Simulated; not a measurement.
MoPd (CsCl type, Pm-3m) at seven volumes, PBEsol in a plane-wave PAW code, scaled uniformly. One row is withheld.

```
V (Å³/atom)  P (GPa)
-----------  -------
13.816             ?
14.271         17.11
14.727          7.83
15.182          0.00
15.638         -6.59
16.093        -12.13
16.549        -16.77
```

**Question.** Fit the shown pressures and predict the withheld one.

**Answer.** Third-order Birch–Murnaghan: P = (3/2)B₀(x^(7/2) − x^(5/2))[1 + (3/4)(B′ − 4)(x − 1)] with x = (V₀/V)^(2/3). Least squares on the six rows gives V₀ = 15.182 Å³/atom, B₀ = 238.7 GPa, B′ = 4.75. At V = 13.816, x = 1.0649 and P = 28.17 GPa. The run itself gave 28.11 GPa.

The start of the workflow was typed in or built on a structure type; neither database checked (COD, Materials Project) lists it. Its standing as an ambient phase is unchecked. The PBEsol relaxation kept the symmetry of its start. At this level the phase is mechanically unstable. The run is not spin-polarised. Its formation energy is also positive at this level, so the cell is a hypothetical one, held in place by its symmetry.

Potentials: the earlier of the program's two PAW sets. The files were generated under PBE; for other functionals the program regenerates the frozen cores, and for LDA and PBEsol the local potential too.
